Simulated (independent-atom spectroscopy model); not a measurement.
**X-ray reflectivity of SrTiO₃ / TiSi₂ / MgF₂ / Si**

Calculated: specular X-ray reflectivity by Parratt recursion with Névot-Croce roughness and Henke factors; no beam divergence or background; θ is the grazing angle of incidence, not 2θ. Photon energy 17479.3 eV; layers from the top.

```
 layer  density (g/cm³)  thickness (nm)  roughness of its top (nm)
SrTiO₃             4.39            21.1                       0.31
 TiSi₂             3.79            31.5                       0.58
  MgF₂             3.03            2.43                       0.26
    Si             2.33       substrate                       0.13
```

(θ (°), log₁₀ R): (0.060, -0.02), (0.070, -0.02), (0.080, -0.03), (0.090, -0.04), (0.100, -0.05), (0.110, -0.06), (0.120, -0.08), (0.130, -0.20), (0.140, -0.40), (0.150, -1.03), (0.160, -0.95), (0.170, -1.57), (0.180, -1.35), (0.190, -1.42), (0.200, -1.84), (0.210, -1.63), (0.220, -1.81), (0.230, -2.29), (0.240, -2.06), (0.250, -2.11), (0.260, -2.44), (0.270, -2.28), (0.280, -2.23), (0.290, -2.50), (0.300, -2.64), (0.310, -2.55), (0.320, -2.71), (0.330, -2.93), (0.340, -2.80), (0.350, -2.77), (0.360, -2.91), (0.370, -2.97), (0.380, -2.95), (0.390, -3.04), (0.400, -3.19), (0.410, -3.26), (0.420, -3.25), (0.430, -3.27), (0.440, -3.31), (0.450, -3.35), (0.460, -3.34), (0.470, -3.35), (0.480, -3.50), (0.490, -3.63), (0.500, -3.57), (0.510, -3.58), (0.520, -3.76), (0.530, -3.74), (0.540, -3.58), (0.550, -3.66), (0.560, -3.91), (0.570, -3.83), (0.580, -3.72), (0.590, -3.94), (0.600, -4.21), (0.610, -3.92), (0.620, -3.84), (0.630, -4.13), (0.640, -4.20), (0.650, -3.91)

The reflectivity stays below one half from 0.14° on. Away from its ends the grid shows 13 minima deeper than 0.02 in log₁₀ R, and log₁₀ R is -3.9 at 0.65°. Above the critical angle this step would barely resolve the fastest fringes.
